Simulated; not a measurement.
Is this KHgF2 stable against decomposition?

Theory: DFT PBE, scalar-relativistic, plane waves, PAW. All cells share a 420 eV cutoff and Γ-centred k meshes spaced at most about 0.3 Å⁻¹ (about 0.25 or finer for metals, 2π included). No spin polarisation.

Energies over the elements count from the elements' standard structures at the same level (F₂ as a molecule), with no fitted energy shifts. The references include crystalline Hg.

Temperature and zero-point effects are left out. No dispersion correction is applied, so the spacing and binding between layers, chains or molecules are poorly described (HgF I4/mmm). These runs have no spin–orbit coupling, which can matter for Hg. In KHgF2 P4/mmm an odd number of electrons in the primitive cell allows no gap without spin; a larger cell or a magnetic state could open one. A magnetic state wasn't ruled out in cells without spin, among them KHgF2 P4/mmm.

The competitors are the elements and 15 reference phases of this chemical system (from databases or known types, among them Hg3F, HgF, HgF2, K2Hg7, K3Hg, K3Hg11, K5Hg7, KF), relaxed at the same level; some compounds that the Crystallography Open Database lists (KF5) aren't among them, so the margin is a lower bound.

The candidate was reached from: perovskite family, infinite layers.

```
K Hg F
1.0
     4.88364    0.00000    0.00000
     0.00000    4.88364    0.00000
     0.00000    0.00000    3.32144
K Hg F
1 1 2
Direct
  0.50000 0.50000 0.50000
  0.00000 0.00000 0.00000
  0.50000 0.00000 0.00000
  0.00000 0.50000 0.00000
```

**Question.** Is it stable, and against what?

**Answer.** Not stable. Its formation energy is -1.749 eV/atom. The lowest competing mixture at this composition is this:

| phase | space group | source | share of atoms | ΔE_f (eV/atom) |
| --- | --- | --- | --- | --- |
| HgF | I4/mmm (No. 139) | COD | 0.5000 | -1.206 |
| KF | Fm-3m (No. 225) | COD | 0.5000 | -2.713 |

The mixture lies at -1.960 eV/atom, and the candidate lies at least 0.21 eV/atom above it. The candidate matches no cell in the subsets of the Crystallography Open Database and the Materials Project at hand. A phase this far over the hull is unlikely to be made.
